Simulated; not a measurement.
# rocksalt-structured RaH

Computed with an electronic-structure code (plane waves, PAW, 600 eV cutoff): PBEsol, scalar-relativistic, no spin polarisation, Γ-centred 10×10×10 mesh, 0.05 eV Gaussian smearing. The datasets are the program's generated set soft_2.

```
CELL_PARAMETERS angstrom
0.00000 3.04803 3.04803
3.04803 0.00000 3.04803
3.04803 3.04803 0.00000
ATOMIC_POSITIONS crystal
Ra 0.50000 0.50000 0.50000
H 0.00000 0.00000 0.00000
```

The cell came from substitution into a structure type; no database entry of this phase was matched, which doesn't show that none exists.

At this volume the pressure is -1.5 GPa, so the search was stopped short, and this level's equilibrium lies at a smaller volume.

The cell has space group Fm-3m (read at 0.01 Å). In it the stress is -1.52, -1.52, -1.52, 0.00, 0.00, 0.00 GPa and the largest force component 0.000 eV/Å. Each change below starts from this cell, without further relaxation. Stress is in GPa, positive in compression, in the order xx, yy, zz, yz, xz, xy; energies are counted from the cell above and are free energies with the smearing's entropy, which match forces and stress in a metal.

Task: What happens when atom 1 (Ra) is moved by 0.20 Å along y?

Result: The energy changes by 17.0 meV per cell, and the force on it along the shift is -0.177 eV/Å (−F/u = 0.89 eV/Å²). Stress: -1.55, -1.02, -1.55, 0.00, 0.00, 0.00.
| atom | Fx (eV/Å) | Fy | Fz |
| --- | --- | --- | --- |
| Ra1 | 0.000 | -0.177 | 0.000 |
| H2 | 0.000 | 0.177 | 0.000 |
In a harmonic crystal the energy would rise by −½F·u = ½ × 0.89 × 0.20² eV = 17.7 meV, close to the run's value; the rest is anharmonic or numerical.

Task: What stress follows from an engineering strain of -2 % in xy, atoms carried along?

Result: -1.52, -1.52, -1.54, 0.00, 0.00, 0.17 GPa; the energy changes by 0.5 meV per cell.
The change of the stress over the strain gives a clamped-atom stiffness of about 8.4 GPa for this component.

For elements this heavy, spin–orbit coupling would shift levels and gaps; it isn't included here. The cell is a metal with an odd number of electrons, and spin polarisation wasn't tried.

Cost: 3 timed runs behind this (PBEsol single point; inputs of 2 atoms) needed 8.4 to 11 s of wall time each, on 4 threads (processor not recorded). Launch command: `dft run input.yaml --threads 4 --pin off --max-ram 4096MiB --backend cpu --events-out ev --progress --plain --runs-dir out`. The program was a development build.
